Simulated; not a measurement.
Theory: DFT PBEsol, scalar-relativistic, plane waves, PAW.

Cutoff 420 eV; k points 10×10×14 on the computed 4-atom cell (Γ-centred); Gaussian smearing, width 0.10 eV; no spin polarisation.

Structure with the computed forces (eV/Å) in the last three columns:

```xyz
4
Lattice="-1.9785 1.9407 4.2845 1.8912 -1.9715 4.2593 1.9545 1.9475 -4.2983" Properties=species:S:1:pos:R:3:forces:R:3 pbc="T T T" pressure_GPa=2.83
Li    0.0776    1.6822    1.9230   -0.2100    0.9800    0.5980
Li    1.9628    0.0734    2.3256   -0.0500   -0.3440   -0.4550
Li   -0.0725   -0.0497    4.3312   -0.0680    0.5300   -0.0020
Al   -0.1444    0.1954   -0.0624    0.3280   -1.1660   -0.1410
```

Stress tensor (GPa, compression positive):

```
2.20 0.25 0.65
0.25 2.93 0.56
0.65 0.56 3.35
```

Timing: the PBEsol single point behind this (4 atoms in its input) needed 26 s on one thread (processor not recorded). The program was a development build.
